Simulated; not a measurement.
MgSe:
```
MgSe
1.0
    0.00000     2.73611     2.73611
    2.73611     0.00000     2.73611
    2.73611     2.73611     0.00000
Se Mg
1 1
Direct
  0.00000   0.00000   0.00000
  0.50000   0.50000   0.50000
```

Relaxed with r²SCAN. Special points in fractions of this cell's reciprocal vectors: Γ (0.000, 0.000, 0.000); X (0.500, 0.000, 0.500); U (0.625, 0.250, 0.625); K (0.375, 0.375, 0.750); L (0.500, 0.500, 0.500); W (0.500, 0.250, 0.750).

Task: List the band energies nearest the valence-band maximum at these points for the unnamed program at the r²SCAN with spin–orbit coupling level (PAW).

Result: In eV from the valence-band maximum; about four levels below and three above (degenerate sets whole), none deeper than 8.9 eV; points with the same levels are listed once.

| k | below | above |
|---|---|---|
| Γ | 0.00 0.00 0.00 0.00 | 3.31 3.31 7.89 7.89 7.89 7.89 |
| X | -2.03 -2.03 -1.82 -1.82 | 2.34 2.34 4.42 4.42 |
| U | -3.41 -3.41 -1.57 -1.57 | 3.56 3.56 6.77 6.77 |
| L | -0.86 -0.86 -0.61 -0.61 | 4.38 4.38 6.59 6.59 6.59 6.59 |
| W | -3.36 -3.36 -2.60 -2.60 | 5.01 5.01 7.58 7.58 |

Space group Fm-3m (rock salt). Symmetry was held in the r²SCAN relaxation.

Potentials: the later of the program's two PAW sets.
